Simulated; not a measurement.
Input:

Input:
```yaml
crystal:
  lattice:
    - [1.895699479, -5.1992613997, 0.0]
    - [1.895699479, 5.1992613997, 0.0]
    - [0.0, 0.0, 4.0395541323]
  atoms:
    - { symbol: Te, position: [0.6405097381, 0.3594902619, 0.25] }
    - { symbol: Pd, position: [0.9026214437, 0.0973785563, 0.25] }
    - { symbol: Te, position: [0.3594902619, 0.6405097381, 0.75] }
    - { symbol: Pd, position: [0.0973785563, 0.9026214437, 0.75] }
kpoints:
  mp_grid: { grid: [12, 12, 10] }
  band_path:
    path:
      - [[0.0, 0.0, 0.0], [-0.5, 0.5, 0.0], [-0.2832350001, 0.7167649999, 0.0]]  # Γ-Y-C_0
      - [[0.2832350001, 0.2832350001, 0.0], [0.0, 0.0, 0.0], [0.0, 0.0, 0.5], [0.2832350001, 0.2832350001, 0.5]]  # Σ_0-Γ-Z-A_0
      - [[-0.2832350001, 0.7167649999, 0.5], [-0.5, 0.5, 0.5], [-0.5, 0.5, 0.0]]  # E_0-T-Y
      - [[0.0, 0.0, 0.0], [0.0, 0.5, 0.0], [0.0, 0.5, 0.5], [0.0, 0.0, 0.5], [-0.5, 0.5, 0.5]]  # Γ-S-R-Z-T
    npoints: 10
basis: { xc_grid: 2 }
hamiltonian:
  xc: pbesol
  pseudopotentials: { paw: { folder: ./paw }, kind: paw }
scf:
  n_extra_bands: 8
  convergence: { dr2_threshold: 0.0000000001 }
  occupations: { method: gaussian, width: 0.05 }
checkpoint: { write: metal.run }
output:
  forces: true
  stress: true
  eigenvalues: true
  cutoff_correction: 700 eV
  dos:
    e_range: [-15.0, 12.0]
    de: 0.05
    nscf_kmesh: { grid: [17, 17, 15] }
    projected: { site_lists: { cell: [Pd, Te] } }
```

Output (shortened):

```
Pseudopotential: Te, paw, valence charge 16
Pseudopotential: Pd, paw, valence charge 18
Functional definition: PBEsol
Crystal: 4 atoms, lattice volume = 79.630 Å³
Basis set: ecut = 420 eV, 1571 PW (Γ), exchange–correlation on 80×80×60 points (8 copies of the dense FFT grid, shifted against one another)
Bands: 42, of which v1, the nominal top of the filled ones, is band 34 counted from 1 (33 counted from 0)
Symmetry: 8 space group operations
Space group: Cmcm (ITA 63), of the structure as read, at distance tolerance 4.3e-5 Å
k-points: 258 of 1440
SCF iter   1: F=—  HF=-27622.434886 eV  |F-HF|=—  |Δ(HF+E_count)|=         —  Δρ=1.53e-1  dr2=2.77e1  ethr=3.10e-3  ⟨swp⟩=8.5  Hψ=50616  notcnv=0  defer=85
preconditioner: auto → Kerker (q_TF=auto, 2.657 Å⁻¹)
SCF iter   2: F=—  HF=-27618.839711 eV  |F-HF|=—  |Δ(HF+E_count)|=    3.60e0  Δρ=6.64e-2  dr2=6.09e0  ethr=3.10e-3  ⟨swp⟩=2.9  Hψ=23076  notcnv=0  defer=692
SCF iter   3: F=—  HF=-27617.807835 eV  |F-HF|=—  |Δ(HF+E_count)|=    1.03e0  Δρ=1.32e-2  dr2=2.70e-1  ethr=3.10e-3  ⟨swp⟩=2.0  Hψ=16548  notcnv=0  defer=724
SCF iter   4: F=—  HF=-27617.756720 eV  |F-HF|=—  |Δ(HF+E_count)|=   5.11e-2  Δρ=2.53e-3  dr2=6.90e-3  ethr=3.98e-4  ⟨swp⟩=2.5  Hψ=14208  notcnv=0  defer=722
SCF iter   5: F=—  HF=-27617.755826 eV  |F-HF|=—  |Δ(HF+E_count)|=   8.95e-4  Δρ=5.88e-4  dr2=4.31e-4  ethr=1.01e-5  ⟨swp⟩=1.9  Hψ=13645  notcnv=0  defer=720
SCF iter   6: F=—  HF=-27617.755786 eV  |F-HF|=—  |Δ(HF+E_count)|=   3.92e-5  Δρ=2.15e-4  dr2=6.14e-5  ethr=6.34e-7  ⟨swp⟩=2.4  Hψ=16040  notcnv=0  defer=720
SCF iter   7: F=—  HF=-27617.755780 eV  |F-HF|=—  |Δ(HF+E_count)|=   5.89e-6  Δρ=5.96e-5  dr2=5.42e-6  ethr=9.02e-8  ⟨swp⟩=2.1  Hψ=16628  notcnv=0  defer=720
SCF iter   8: F=—  HF=-27617.755779 eV  |F-HF|=—  |Δ(HF+E_count)|=   1.34e-6  Δρ=2.12e-5  dr2=4.94e-7  ethr=7.97e-9  ⟨swp⟩=2.0  Hψ=16632  notcnv=0  defer=720
SCF iter  11: F=-27617.755779 eV  HF=-27617.755779 eV  |F-HF|=2.91e-11  |Δ(HF+E_count)|=  3.06e-10  Δρ=2.99e-7  dr2=8.44e-11  ethr=1.00e-12  ⟨swp⟩=11.8  Hψ=58739  notcnv=0
SCF 1 converged in 11 iterations: F = -27617.755779 eV  dr2 = 8.44e-11
NSCF: frozen V_eff on 114 k-points
NSCF: frozen V_eff on 648 k-points
SCF converged after 11 iterations
Free energy (F): -27617.755779 eV
Harris-Foulkes:  -27617.755779 eV  (|F-HF|=2.91e-11)
Internal energy: -27617.752007 eV  (E = F + TS)
E sigma→0 (E₀):  -27617.753893 eV
Entropy (-TS):   -0.003772 eV (-0.943 meV/atom)
Estimated correction to a cutoff of 700 eV: -0.007296 eV
Fermi energy:    15.917867 eV
--- Per-component energies (eV) ---
  E_band       = -747.852198
  E_kinetic    = 1247.346320
  E_local      = -6881.118386  (includes V_loc(G=0)·N_el)
  E_nonlocal   = 881.012177
  E_hartree    = 3101.968466
  E_xc         = -521.579737
  E_vxc        = -557.370504  (∫ρ·V_xc dr)
  E_paw        = -16675.597804  (= ΣΔE_a)
  E_vpaw       = -1641.658841  (= ΣTr[D̂ρ^β])
  E_aug_tail   = 0.000614  (compensation charges beyond the density's cutoff)
  E_ewald      = -8771.138328
  E_core_change = 1.354673  (= ΣΔE_core)
  E_smearing   = -0.003772  (= −TS)
  E_closure    = 0.000000  (closes the sum)
  Σ components = -27617.755779   (vs F -27617.755779, Δ=0.00e0)
  [band-id]    e_kinetic+e_local+e_nonlocal+2·e_hartree+e_vxc+e_vpaw+e_augmentation_tail = -747.851689   (vs E_band -747.852198, Δ=5.09e-4)
--- Forces (eV/Å), atoms counted from 1 ---
  atom   1  Te     0.00000000    -0.00002664     0.00000000
  atom   2  Pd     0.00000000     0.00019031     0.00000000
  atom   3  Te     0.00000000     0.00002664     0.00000000
  atom   4  Pd     0.00000000    -0.00019031     0.00000000
  max |Σ_I F_I| component: 0.0 eV/Å
--- Stress (GPa, compression-positive) ---
       -0.002193       0.000000       0.000000
        0.000000      -0.000142       0.000000
        0.000000       0.000000       0.002494
  P = ⅓ Tr σ = 0.0001 GPa (0.001 kbar)
--- Band table (eV; the first three rows and the last of 258) ---
  k-point 0: bands = ["-68.5419", "-68.5310", "-34.3569", "-34.3555", "-34.2916", "-34.2907", "-34.2885", "-34.2781", "-21.5814", "-21.5801", "-21.5749", "-21.5715", "-21.5682", "-21.5682", "-21.5644", "-21.5625", "-21.5565", "-21.5488", "2.0925", "4.6618", …
  k-point 1: bands = ["-68.5416", "-68.5313", "-34.3577", "-34.3562", "-34.2913", "-34.2902", "-34.2879", "-34.2785", "-21.5814", "-21.5803", "-21.5751", "-21.5708", "-21.5698", "-21.5665", "-21.5638", "-21.5621", "-21.5563", "-21.5494", "2.1700", "4.6566", …
  k-point 2: bands = ["-68.5409", "-68.5320", "-34.3598", "-34.3580", "-34.2904", "-34.2889", "-34.2865", "-34.2795", "-21.5813", "-21.5807", "-21.5754", "-21.5712", "-21.5689", "-21.5647", "-21.5623", "-21.5613", "-21.5559", "-21.5510", "2.3975", "4.6142", …
  k-point 257: bands = ["-68.5364", "-68.5364", "-34.3644", "-34.3644", "-34.2852", "-34.2852", "-34.2838", "-34.2838", "-21.5810", "-21.5810", "-21.5734", "-21.5734", "-21.5619", "-21.5619", "-21.5612", "-21.5612", "-21.5552", "-21.5552", "3.9710", "3.9710", …
```

Cost: about 3 core-minutes (a rough figure) on shared cores.

The start of the workflow was typed in or built on a structure type; neither database checked (COD, Materials Project) lists it. COD files the formula under space group No. 194, so this cell is another polymorph or a model. Whether it is the stable phase at ambient conditions was not checked. The PBEsol relaxation kept the symmetry of its start; whether a distortion lowers the energy is not shown. The run is not spin-polarised. Scalar-relativistic: spin–orbit coupling is off unless named, which matters more the heavier the elements.

Potentials: the earlier of the program's two PAW sets. The files were generated under PBE; for other functionals the program regenerates the frozen cores, and for LDA and PBEsol the local potential too.

The program is a plane-wave DFT code.
